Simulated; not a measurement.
Input file for the program:

Input:
```yaml
crystal:
  lattice:
    - [4.29709, 0.0, 0.0]
    - [0.0, 4.29709, 0.0]
    - [0.0, 0.0, 12.154]
  atoms:
    - { symbol: In, position: [0.0, 0.0, 0.0] }
    - { symbol: As, position: [0.5, 0.0, 0.124257] }
    - { symbol: In, position: [0.5, 0.5, 0.248515] }
    - { symbol: As, position: [0.0, 0.5, 0.372772] }
    - { symbol: Ga, position: [0.0, 0.0, 0.497772] }
    - { symbol: Sb, position: [0.5, 0.0, 0.623515] }
    - { symbol: Ga, position: [0.5, 0.5, 0.749257] }
    - { symbol: Sb, position: [0.0, 0.5, 0.875] }
kpoints:
  mp_grid: { grid: [6, 6, 2] }
basis: { xc_grid: 2 }
hamiltonian:
  xc: pbesol
  pseudopotentials: { paw: { folder: ./paw }, kind: paw }
scf:
  occupations: { method: gaussian, width: 0.05 }
relax:
  f_tol: 0.02
  max_steps: 150
  cell: {}
output: { eigenvalues: true }
```

Output (shortened):

```
Pseudopotential: In, paw, valence charge 13
Pseudopotential: As, paw, valence charge 15
Pseudopotential: Ga, paw, valence charge 13
Pseudopotential: Sb, paw, valence charge 15
Functional definition: PBEsol
Crystal: 8 atoms, lattice volume = 224.423 Å³
Basis set: ecut = 420 eV, 4361 PW (Γ), exchange–correlation on 60×60×180 points (8 copies of the dense FFT grid, shifted against one another)
Bands: 68, of which v1, the nominal top of the filled ones, is band 56 counted from 1 (55 counted from 0)
Symmetry: 4 space group operations
Space group: Pmm2 (ITA 25), of the structure as read, at distance tolerance 6.1e-5 Å
k-points: 32 of 72
SCF 1 converged in 10 iterations: F = -40980.617071 eV  dr2 = 4.23e-8
relax step   1: F+E_penalty+E_count = -40980.61707120 eV  Δ(F+E_penalty+E_count) = +0.000e0 eV  max|allowed force component| = 1.428e0 eV/Å  Δτ_max = 0.0000 Å  P = +1.259 GPa  Ω = 224.423 Å³  (10 SCF iters, dr2 threshold 1.00e-7 eV, accepted)
Crystal: 8 atoms, lattice volume = 230.142 Å³
Basis set: ecut = 420 eV, 4497 PW (Γ), exchange–correlation on 60×60×180 points (8 copies of the dense FFT grid, shifted against one another)
SCF 2 converged in 7 iterations: F = -40980.818976 eV  dr2 = 5.56e-7
relax step   2: F+E_penalty+E_count = -40980.81897649 eV  Δ(F+E_penalty+E_count) = -2.019e-1 eV  max|allowed force component| = 8.371e-1 eV/Å  Δτ_max = 0.1948 Å  P = -0.641 GPa  Ω = 230.142 Å³  energy of the carried Pulay correction = -7.212e-4 eV  (7 SCF …
Crystal: 8 atoms, lattice volume = 226.124 Å³
Basis set: ecut = 420 eV, 4385 PW (Γ), exchange–correlation on 60×60×180 points (8 copies of the dense FFT grid, shifted against one another)
SCF 3 converged in 7 iterations: F = -40980.880703 eV  dr2 = 5.66e-8
relax step   3: F+E_penalty+E_count = -40980.88070326 eV  Δ(F+E_penalty+E_count) = -6.173e-2 eV  max|allowed force component| = 3.009e-1 eV/Å  Δτ_max = 0.0769 Å  P = +0.280 GPa  Ω = 226.124 Å³  energy of the carried Pulay correction = -2.164e-4 eV  (7 SCF …
Crystal: 8 atoms, lattice volume = 227.270 Å³
Basis set: ecut = 420 eV, 4393 PW (Γ), exchange–correlation on 60×60×180 points (8 copies of the dense FFT grid, shifted against one another)
SCF 4 converged in 5 iterations: F = -40980.894308 eV  dr2 = 2.94e-7
relax step   4: F+E_penalty+E_count = -40980.89430842 eV  Δ(F+E_penalty+E_count) = -1.361e-2 eV  max|allowed force component| = 2.854e-2 eV/Å  Δτ_max = 0.0331 Å  P = -0.021 GPa  Ω = 227.270 Å³  energy of the carried Pulay correction = -3.613e-4 eV  (5 SCF …
Crystal: 8 atoms, lattice volume = 227.198 Å³
Basis set: ecut = 420 eV, 4409 PW (Γ), exchange–correlation on 60×60×180 points (8 copies of the dense FFT grid, shifted against one another)
SCF 5 converged in 5 iterations: F = -40980.894522 eV  dr2 = 6.44e-9
relax step   5: F+E_penalty+E_count = -40980.89452247 eV  Δ(F+E_penalty+E_count) = -2.140e-4 eV  max|allowed force component| = 9.407e-3 eV/Å  Δτ_max = 0.0016 Å  P = -0.006 GPa  Ω = 227.198 Å³  energy of the carried Pulay correction = -3.521e-4 eV  (5 SCF …
Crystal: 8 atoms, lattice volume = 227.198 Å³
SCF 6 converged in 7 iterations: F = -40980.894880 eV  dr2 = 7.49e-13
relax step   6: F+E_penalty+E_count = -40980.89488043 eV  Δ(F+E_penalty+E_count) = -3.580e-4 eV  max|allowed force component| = 9.435e-3 eV/Å  Δτ_max = 0.0000 Å  P = -0.006 GPa  Ω = 227.198 Å³  stress off target by 2.71e-2 GPa  SCF on the basis re-selected at …
SCF converged after 7 iterations
Free energy (F): -40980.894880 eV
Harris-Foulkes:  -40980.894880 eV  (|F-HF|=0.00e0)
Internal energy: -40980.894351 eV  (E = F + TS)
E sigma→0 (E₀):  -40980.894616 eV
Entropy (-TS):   -0.000530 eV (-0.066 meV/atom)
Fermi energy:    7.638850 eV
--- Per-component energies (eV) ---
  E_band       = -1176.273058
  E_kinetic    = 1184.589968
  E_local      = -13859.844002  (includes V_loc(G=0)·N_el)
  E_nonlocal   = 472.787726
  E_hartree    = 6979.671395
  E_xc         = -743.434420
  E_vxc        = -618.053631  (∫ρ·V_xc dr)
  E_paw        = -25061.005854  (= ΣΔE_a)
  E_vpaw       = -2315.096059  (= ΣTr[D̂ρ^β])
  E_aug_tail   = 0.000139  (compensation charges beyond the density's cutoff)
  E_ewald      = -9958.453637
  E_core_change = 4.794336  (= ΣΔE_core)
  E_smearing   = -0.000530  (= −TS)
  E_closure    = 0.000000  (closes the sum)
  Σ components = -40980.894880   (vs F -40980.894880, Δ=0.00e0)
--- Forces (eV/Å), atoms counted from 1 ---
  atom   1  In     0.00000000     0.00000000    -0.00156609
  atom   2  As     0.00000000     0.00000000    -0.00024606
  atom   3  In     0.00000000     0.00000000    -0.00035855
  atom   4  As     0.00000000     0.00000000     0.00614761
  atom   5  Ga     0.00000000     0.00000000    -0.00943526
  atom   6  Sb     0.00000000     0.00000000     0.00293318
  atom   7  Ga     0.00000000     0.00000000     0.00086554
  atom   8  Sb     0.00000000     0.00000000     0.00165957
  max |Σ_I F_I| component: 7.02e-8 eV/Å
--- Stress (GPa, compression-positive) ---
        0.006771       0.000000       0.000000
        0.000000      -0.027081       0.000000
        0.000000       0.000000       0.003494
  P = ⅓ Tr σ = -0.0056 GPa (-0.056 kbar)
--- Band table (eV; the first three rows and the last of 32) ---
  k-point 0: bands = ["-27.8156", "-27.8105", "-27.8051", "-27.8009", "-27.7955", "-27.7348", "-27.7344", "-27.7307", "-27.7259", "-27.7251", "-21.0069", "-21.0056", "-21.0020", "-20.9888", "-20.9814", "-20.9324", "-20.9246", "-20.9231", "-20.9089", …
  k-point 1: bands = ["-27.8156", "-27.8105", "-27.8051", "-27.8009", "-27.7955", "-27.7348", "-27.7344", "-27.7307", "-27.7259", "-27.7251", "-21.0069", "-21.0056", "-21.0020", "-20.9888", "-20.9814", "-20.9324", "-20.9246", "-20.9231", "-20.9089", …
  k-point 2: bands = ["-27.8154", "-27.8105", "-27.8051", "-27.8009", "-27.7955", "-27.7348", "-27.7343", "-27.7307", "-27.7260", "-27.7251", "-21.0074", "-21.0044", "-21.0019", "-20.9886", "-20.9817", "-20.9324", "-20.9243", "-20.9233", "-20.9079", …
  k-point 31: bands = ["-27.8148", "-27.8107", "-27.8053", "-27.8011", "-27.7952", "-27.7350", "-27.7337", "-27.7309", "-27.7261", "-27.7248", "-21.0086", "-21.0036", "-20.9979", "-20.9858", "-20.9836", "-20.9340", "-20.9239", "-20.9189", "-20.9042", …
--- Relaxed structure (5 steps of the walk, 5 accepted, 1 SCFs on fresh bases) ---
  F+E_penalty+E_count = -40980.89488043 eV   max|allowed force component| = 9.435e-3 eV/Å   (the final SCF, on the basis selected at the relaxed cell)
  cell:  # Å, volume = 227.1977 Å³
    - [4.326129063096302, 0.0, 0.0]
    - [0.0, 4.304974560281599, 0.0]
    - [0.0, 0.0, 12.199268656461767]
  atoms:
    - { symbol: In, position: [0.0, 0.0, 0.008671742827613066] }
    - { symbol: As, position: [0.5, 0.0, 0.13234090769079515] }
    - { symbol: In, position: [0.5, 0.5, 0.25755437911165774] }
    - { symbol: As, position: [0.0, 0.5, 0.3823225989946079] }
    - { symbol: Ga, position: [0.0, 0.0, 0.4904115930379496] }
    - { symbol: Sb, position: [0.5, 0.0, 0.6149437832251297] }
    - { symbol: Ga, position: [0.5, 0.5, 0.740604232128453] }
    - { symbol: Sb, position: [0.0, 0.5, 0.8642387629837933] }
```

Cost: around 7 core-minutes (rough) on shared cores.

The start of the workflow was typed in or built on a structure type; neither database checked (COD, Materials Project) lists it. Its standing as an ambient phase is unchecked. The PBEsol relaxation kept the symmetry of its start; whether a distortion lowers the energy is not shown. Scalar-relativistic: spin–orbit coupling is off unless named, which matters more the heavier the elements.

Potentials: the earlier of the program's two PAW sets. The files were generated under PBE; for other functionals the program regenerates the frozen cores, and for LDA and PBEsol the local potential too.

The program is a plane-wave DFT code.
